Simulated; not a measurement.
ZrGa$_{3}$:
```xyz
4
Lattice="-1.9418 1.9418 4.5586 1.9418 -1.9418 4.5586 1.9418 1.9418 -4.5586" Properties=species:S:1:pos:R:3 pbc="T T T"
Zr     0.0000     0.0000     0.0000
Ga     0.0000     0.0000     4.5586
Ga     0.0000     1.9418     2.2793
Ga     1.9418     0.0000     2.2793
```

Relaxed with r²SCAN. Special points in fractions of this cell's reciprocal vectors: Γ (0.000, 0.000, 0.000); X (0.000, 0.000, 0.500); P (0.250, 0.250, 0.250); N (0.000, 0.500, 0.000); M (0.500, 0.500, -0.500); S (0.295, 0.705, -0.295); S0 (-0.295, 0.295, 0.295); R (-0.091, 0.091, 0.500); G (0.500, 0.500, -0.091).

Q: List the band energies nearest the Fermi level at these points for the unnamed program at the r²SCAN level (PAW).

A: In eV from the Fermi level; about four levels below and three above (degenerate sets whole), none deeper than 8.9 eV; points with the same levels are listed once.

```csv
k,below,above
Γ,-2.98 -1.50 -1.42 -1.42,0.08 1.96 2.31 2.31
X,-3.86 -2.73 -2.48 -1.39,2.40 3.41 3.42
P,-4.45 -2.00 -2.00 -1.69,1.74 3.36 3.36
N,-4.07 -4.06 -1.49 -0.51,0.90 2.84 2.86
M,-2.49 -0.95 -0.95 -0.18,1.55 1.55 2.00
S,-6.21 -1.46 -1.20 -0.83,1.07 1.34 2.59
R,-3.46 -2.61 -1.93 -1.24,2.04 2.92 3.29
```

Space group I4/mmm. The workflow started from an entry of the Crystallography Open Database (COD). Its standing as an ambient phase is unchecked. The cell was relaxed with r²SCAN under the symmetry of its start; whether a distortion lowers the energy is not shown. No spin polarisation was allowed. Scalar-relativistic: spin–orbit coupling is off unless named, which matters more the heavier the elements.

Potentials: the later of the program's two PAW sets.
